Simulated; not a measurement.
Relaxed-ion elastic tensor of SrTe (rock salt, Fm-3m) in GPa (Voigt order), the unnamed program at the r²SCAN level (PAW); density 4.74 g/cm³, 37.69 Å³ per atom.

```
82.5  11.2  11.2   0.0   0.0   0.0
11.2  82.5  11.2   0.0   0.0   0.0
11.2  11.2  82.5   0.0   0.0   0.0
 0.0   0.0   0.0  16.3   0.0   0.0
 0.0   0.0   0.0   0.0  16.3   0.0
 0.0   0.0   0.0   0.0   0.0  16.3
```

Q: Is the crystal mechanically stable?

A: Yes: the smallest eigenvalue of C is 16.3 GPa.

Q: Work out the Voigt, Reuss and Hill averages.

A: K_V = 35.0, K_R = 35.0, K_H = 35.0; G_V = 24.1, G_R = 20.9, G_H = 22.5 GPa.

Q: Give Young's modulus, Poisson's ratio, Pugh's ratio and the universal anisotropy index.

A: E = 9KG/(3K + G) = 55.5 GPa; ν = 0.24; K/G = 1.56 (brittle by the Pugh limit of 1.75); A_U = 5G_V/G_R + K_V/K_R − 6 = 0.77.

Q: Estimate the sound speeds and the Debye temperature.

A: v_l = √((K + 4G/3)/ρ) = 3700 m/s, v_t = √(G/ρ) = 2180 m/s, mean 2410 m/s; Θ = (h/k)(3n/4πV)^(1/3) v_m = 214 K.

Q: Give the Zener ratio and Young's modulus along [100], [110] and [111].

A: A = 2C44/(C11 − C12) = 0.46; 1/E = S11 − 2(S11 − S12 − S44/2)Γ with Γ = 0, 1/4, 1/3 gives 79.8, 48.1, 42.4 GPa.

Q: Solve the Christoffel equation for the three sound speeds along [100], [110], [111].

A: Eigenvalues of C_ijkl n_j n_l equal ρv². In km/s, slowest first: [100] 1.86, 1.86, 4.17; [110] 1.86, 2.74, 3.65; [111] 2.48, 2.48, 3.46.

The r²SCAN relaxation kept the symmetry of its start; of distortions, only those at the zone centre were tested. Spin–orbit coupling is left out wherever it is not named.

Potentials: the later of the program's two PAW sets.
